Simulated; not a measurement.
# Computed properties of MnO

MnO:
```
CELL_PARAMETERS angstrom
      1.57730     0.91066     5.03424
     -1.57730     0.91066     5.03424
      0.00000    -1.82131     5.03424
ATOMIC_POSITIONS crystal
  Mn 0.00000 0.00000 0.00000
  O  0.75000 0.75000 0.75000
  Mn 0.50000 0.50000 0.50000
  O  0.25000 0.25000 0.25000
```
The run is spin-polarised; directions of the spins, atom by atom: ↑ 0 ↓ 0.

Space group R-3m (No. 166), nearly rock salt; conventional cell a = 3.1546 Å, b = 3.1546 Å, c = 7.5514 Å, α = 90.00°, β = 90.00°, γ = 120.00°.

Method: HSE06 in a plane-wave PAW code. Geometry: relaxed at this level of theory. Other levels are named where they apply.

**Cell and energy**

| Item | Result |
|---|---|
| Volume per atom | 10.85 Å³ |
| Density | 5.43 g/cm³ |

**Electronic structure**

| Property | Result |
|---|---|
| Band gap | 2.93 eV (indirect) |
| Valence-band maximum | at T |
| Conduction-band minimum | at Γ |
| Smallest direct gap on the standard path | 3.61 eV |

**Magnetism**

| Item | Result |
|---|---|
| Magnetic order | antiferromagnetic |
| Net moment | 0.00 μB per atom |

**Mechanics**

| Property | Value |
|---|---|
| Bulk modulus (Birch–Murnaghan fit) | 160 GPa |
| Pressure derivative B′ | 4.2 |

**Charges**

| Item | Value |
|---|---|
| Bader charges | Mn +1.48, O -1.48 e |

The cell lies within 0.15 Å of space group Fm-3m (rock salt), so the lower symmetry may be a remainder of the relaxation or due to the spin order. The HSE06 relaxation kept the symmetry of its start, as lowered by the spin order. Magnetic state: antiferromagnetic, chosen from 3 collinear starts compared on coarse meshes with r²SCAN (ties went to the first, and starts can fall back to one state), not a proven ground state. Textbook magnetic order: antiferromagnetic. Other orbital occupations within this spin state were not tried. The hybrid was solved on a coarse mesh, the path and, where they were found, the r²SCAN edge points; its band edges are the extreme levels among these. Point labels and valley counts follow the cell and symmetry of the run, lower than the named group.

Potentials: the later of the program's two PAW sets.
